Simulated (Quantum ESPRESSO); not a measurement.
**Electric field gradients in PbF2**

```xyz
12
Lattice="6.4081 0.0000 0.0000 0.0000 3.8796 0.0000 0.0000 0.0000 7.6638" Properties=species:S:1:pos:R:3 pbc="T T T"
Pb     1.6346     0.9699     6.8519
Pb     4.7735     2.9097     0.8119
Pb     1.5695     2.9097     3.0200
Pb     4.8386     0.9699     4.6438
F      3.0381     0.9699     1.1762
F      3.3700     2.9097     6.4876
F      0.1660     2.9097     5.0081
F      6.2421     0.9699     2.6557
F      4.1063     2.9097     3.3327
F      2.3018     0.9699     4.3311
F      5.5058     0.9699     7.1646
F      0.9023     2.9097     0.4992
```
Geometry: a computed entry of the Materials Project; it was not checked against measured cells. It is PbF2 in Pnma; whether this form has been observed was not checked. Stability against distortions was not tested.

Convention: |Vzz| is the largest principal value, η_Q = (Vxx − Vyy)/Vzz, |C_Q| = |eQVzz/h|. Cores are frozen. Against all-electron runs on small test molecules, this scheme's |Vzz| missed by −6 to +4 % (−29 % in KF) on F. Pb had no test against all-electron runs. Spin–orbit coupling is left out, a limit on Pb.

### Question
What do the calculations give at each independent site (field gradients by the PAW reconstruction of the field gradient on a scalar-relativistic PBE ground state (a modified build of Quantum ESPRESSO, JTH datasets), 22.5 Ha, k-mesh 4×6×3 through Γ)?

### Answer
```json
[
 {"site": "Pb (atoms 1, 2, 3, 4)", "site symmetry": "m", "Vzz (a.u.)": "-0.326", "η_Q": "0.57", "∣C_Q∣ (MHz)": "–"},
 {"site": "F1 (atoms 5, 6, 7, 8)", "site symmetry": "m", "Vzz (a.u.)": "0.125", "η_Q": "0.85", "∣C_Q∣ (MHz)": "–"},
 {"site": "F2 (atoms 9, 10, 11, 12)", "site symmetry": "m", "Vzz (a.u.)": "-0.213", "η_Q": "0.40", "∣C_Q∣ (MHz)": "–"}
]
```
